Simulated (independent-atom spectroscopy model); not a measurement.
**Angle-resolved photoemission from 3 nm MgO on GaN**

Calculated: angle-resolved photoelectron peak ratio of a uniform film on a substrate, with effective attenuation lengths from TPP-2M inelastic mean free paths (nominal band gaps) corrected for elastic scattering by the single-scattering albedo, Dirac-Hartree-Slater cross sections, magic-angle geometry in the dipole approximation. Angles are from the surface normal. Film MgO (3.3 g/cm³) on GaN (6.15 g/cm³), photon energy 1486.7 eV, peaks Mg 1s (film) and Ga 2p3/2 (substrate).

Attenuation lengths: 0.563 nm for the film peak in the film, 0.949 nm for the substrate peak in the film and 0.707 nm in the substrate.

The ratio is R = R∞·[1 − exp(−d/(L_f cos θ))]/exp(−d/(L_s cos θ)), with L_f and L_s the first two lengths and R∞ = 0.4776 the ratio of the bulk signals, which holds the third.

| emission angle (°) | film/substrate ratio |
| --- | --- |
| 0 | 11.2 |
| 10 | 11.8 |
| 20 | 13.7 |
| 30 | 18.3 |
| 40 | 29.5 |
| 45 | 41.7 |
| 50 | 65.2 |
| 55 | 118 |
